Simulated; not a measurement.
According to plane-wave PAW LDA, BP in the hexagonal phase (P6_3/mmc; B on 2c, P on 2d) relaxes to a = 3.180 Å, c = 7.871 Å. B has 3 nearest neighbours from 1.84 Å (trigonal planar); P has 3 nearest neighbours from 1.84 Å (trigonal planar). Against the elements it lies at 0.049 eV/atom, with no fitted shifts.

The Kohn–Sham gap is 0.55 eV (indirect). The valence maximum lies on the K–Γ line, 12 % of the way from K and the conduction minimum at M (3 equivalent valleys). Electrons at the band edge weigh 0.17, 1.0, 4.3 mₑ (principal values). The hole mass is 0.11, 1.4, 2.2 mₑ (principal values).

The bulk modulus is 108 kbar. Without the LO–TO term the highest mode at Γ lies at 976 cm⁻¹.

The start of the workflow was typed in or built on a structure type; neither database checked (COD, Materials Project) lists it. It is not the phase usual at ambient conditions (space group No. 216). The cell was relaxed with LDA under the symmetry of its start; phonons show weakly imaginary modes. A crystal of weakly bound layers computed without a dispersion correction: the cell and the soft elastic constants depend strongly on that. The references are the lowest solids computed at this level, not always the standard phases.

Potentials: the earlier of the program's two PAW sets. The files were generated under PBE; for other functionals the program regenerates the frozen cores, and for LDA and PBEsol the local potential too.
